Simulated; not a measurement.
The relaxed structure here is a generated cell of Ru: the first start was made by a random draw of sites in a space group, and the end was not matched to a known phase here, so it may be hypothetical. Known forms of Ru include space group No. 194.

The end point of a relaxation of Ru. Space group R-3m (No. 166). The numbers are results of PBEsol (plane waves to 420 eV, PAW, scalar-relativistic), not measurements.

Space group R-3m, hexagonal axes (No. 166); a = b = 2.6826 Å, c = 25.7306 Å, α = β = 90.00°, γ = 120.00°

```json
[
 {"atom": "Ru", "site": "6c", "symmetry": "3m", "x": "0.0000", "y": "0.0000", "z": "0.1259"},
 {"atom": "Ru", "site": "6c", "symmetry": "3m", "x": "0.0000", "y": "0.0000", "z": "0.2904"}
]
```
(The calculation used a cell of 4 atoms; values per cell refer to that cell.)

Volume per atom: 13.36 Å³
Band gap: zero (metallic)
Density of states at the Fermi level: about 0.92 states/eV/atom (0.05 eV Fermi–Dirac broadening, 20×20×20 k-mesh)
Shortest distances: Ru–Ru 2.61 Å
k-mesh: 20×20×20

No spin polarisation in the result.

It was reached from a disturbed copy of a P6/mmm (No. 191) cell, against which it lies -0.83 eV/atom.
